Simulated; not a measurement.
NaNbO3:
```xyz
5
Lattice="3.9762 0.0000 0.0000 0.0000 3.9762 0.0000 0.0000 0.0000 3.9762" Properties=species:S:1:pos:R:3 pbc="T T T"
Na     0.0000     0.0000     0.0000
Nb     1.9881     1.9881     1.9881
O      0.0000     1.9881     1.9881
O      1.9881     1.9881     0.0000
O      1.9881     0.0000     1.9881
```

Plane-wave PAW PBE gives a gap of 1.65 eV without spin–orbit coupling, maximum at R, minimum at Γ.

**Question.** What happens when spin–orbit coupling is switched on?

**Answer.** The gap decreases by 0.04 eV, to 1.61 eV; maximum at R, minimum at Γ.

**Question.** Give the electron effective mass with spin–orbit coupling, band 1 of 2 at the edge.

**Answer.** 0.78 along [100], 0.53 along [110], 0.43 along [111] (mₑ).

**Question.** Give the electron effective mass with spin–orbit coupling, band 2 of 2 at the edge.

**Answer.** 0.27 along [100], 0.32 along [110], 0.37 along [111] (mₑ).

Space group Pm-3m (cubic perovskite). This is a known high-temperature phase of the composition, computed here at zero pressure and temperature. The cell was relaxed with PBE under the symmetry of its start. At this level the phase is dynamically unstable (imaginary phonons). No spin polarisation was allowed.

Potentials: the later of the program's two PAW sets.
